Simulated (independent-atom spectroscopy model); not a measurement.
## Electron-excited X-ray lines of Ce₂NCl₃

Material: Ce₂NCl₃, density 4.625 g/cm³ (from a cell in the Crystallography Open Database). Simulated for a thin foil from relativistic binary-encounter-Bethe cross sections with tabulated yields, Coster-Kronig feeding and branching; no absorption or detector response. Only a fixed set of main lines is modelled (Kα, Kβ; from Sc Lℓ, Lη, Lα, Lβ1-4,6,15, Lγ1-3; from Gd Mα and Mβ, which are rough), and Siegbahn partners within 80 eV are merged at their weighted mean. Lines under 0.5 % are left out.

Conditions: 300 keV beam, spectrum up to 20 keV.

| energy (keV) | assignment | relative intensity |
| --- | --- | --- |
| 0.392 | N Kα1,2 | 15.1 |
| 2.622 | Cl Kα1,2 | 100.0 |
| 2.816 | Cl Kβ1,3 | 8.1 |
| 4.289 | Ce Lℓ | 2.6 |
| 4.730 | Ce Lη | 0.82 |
| 4.838 | Ce Lα1,2 | 67.2 |
| 5.263 | Ce Lβ1 | 29.8 |
| 5.276 | Ce Lβ4 | 4.5 |
| 5.363 | Ce Lβ3 | 6.9 |
| 5.434 | Ce Lβ6 | 0.60 |
| 5.613 | Ce Lβ2,15 | 10.9 |
| 6.054 | Ce Lγ1 | 4.9 |
| 6.335 | Ce Lγ2,3 | 2.7 |

Problem. How do the shares of the listed intensity compare with the atomic fractions?

Solution. Ce: 51.5 % of the intensity, 33.3 % of the atoms; Cl: 42.5 % of the intensity, 50.0 % of the atoms; N: 5.9 % of the intensity, 16.7 % of the atoms. Ionisation cross sections and fluorescence yields differ from line to line.
